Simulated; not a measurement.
# PaGa2 in the AlB2-type structure

Computed with an electronic-structure code (plane waves, PAW, 420 eV cutoff): PBEsol, scalar-relativistic, collinear spin, Γ-centred 8×8×8 mesh, 0.05 eV Gaussian smearing. The datasets are the program's generated set soft_2.

```xyz
3
Lattice="4.1609 0.0000 0.0000 -2.0804 3.6034 0.0000 0.0000 0.0000 3.9741" Properties=species:S:1:pos:R:3 pbc="T T T"
Pa    0.0000    0.0000    0.0000
Ga    0.0000    2.4023    1.9870
Ga    2.0804    1.2011    1.9870
```

The structure was built from a prototype; whether the compound forms in it isn't claimed.

Magnetic state: non-magnetic, site spin moments none.

Task: Which orbitals carry the states at the Fermi level, and how many states are there?

Result: Within 0.1 eV of it: Pa 5f 72 %, Pa 6d 17 %, Ga 4p 10 % (shares among the projected shells; no valence p shell of Pa is among them). The density of states at the Fermi level is about 4.3 states/eV per cell, averaged over 0.3 eV.

Density of states (tetrahedra, averaged over 0.3 eV; states/eV per cell of 3 atoms; energy in eV from the Fermi level):

```json
{"E (eV)": "-6.70", "DOS": "0.3"}
{"E (eV)": "-6.40", "DOS": "0.8"}
{"E (eV)": "-6.10", "DOS": "0.8"}
{"E (eV)": "-5.80", "DOS": "0.7"}
{"E (eV)": "-5.50", "DOS": "0.7"}
{"E (eV)": "-5.20", "DOS": "0.6"}
{"E (eV)": "-4.90", "DOS": "0.5"}
{"E (eV)": "-4.60", "DOS": "0.5"}
{"E (eV)": "-4.30", "DOS": "0.6"}
{"E (eV)": "-4.00", "DOS": "0.7"}
{"E (eV)": "-3.70", "DOS": "0.5"}
{"E (eV)": "-3.40", "DOS": "0.8"}
{"E (eV)": "-3.10", "DOS": "1.4"}
{"E (eV)": "-2.80", "DOS": "1.9"}
{"E (eV)": "-2.50", "DOS": "1.4"}
{"E (eV)": "-2.20", "DOS": "1.5"}
{"E (eV)": "-1.90", "DOS": "1.7"}
{"E (eV)": "-1.60", "DOS": "1.7"}
{"E (eV)": "-1.30", "DOS": "3.2"}
{"E (eV)": "-1.00", "DOS": "4.1"}
{"E (eV)": "-0.70", "DOS": "1.8"}
{"E (eV)": "-0.40", "DOS": "0.8"}
{"E (eV)": "-0.10", "DOS": "3.7"}
{"E (eV)": "0.20", "DOS": "6.6"}
{"E (eV)": "0.50", "DOS": "11.6"}
{"E (eV)": "0.80", "DOS": "15.3"}
{"E (eV)": "1.10", "DOS": "6.6"}
{"E (eV)": "1.40", "DOS": "2.3"}
{"E (eV)": "1.70", "DOS": "0.9"}
{"E (eV)": "2.00", "DOS": "1.0"}
{"E (eV)": "2.30", "DOS": "1.4"}
{"E (eV)": "2.60", "DOS": "1.6"}
```

With 39 valence electrons in the calculation's cell and no magnetic order, the bands, two electrons each, can't all be full or empty: band theory demands a metal. (Only strong correlation, outside this picture, could make a Mott insulator of it.)

Scalar-relativistic only: spin–orbit splittings of the heavy atoms' levels are missing. The run wasn't fully tested for a lower electronic state. The starting moments died out; a magnetic state reached from other starts isn't excluded.

The run behind this (3 atoms in its input, 2 SCF iterations) took 9 s of wall time on 4 threads (processor not recorded). The program was a development build.
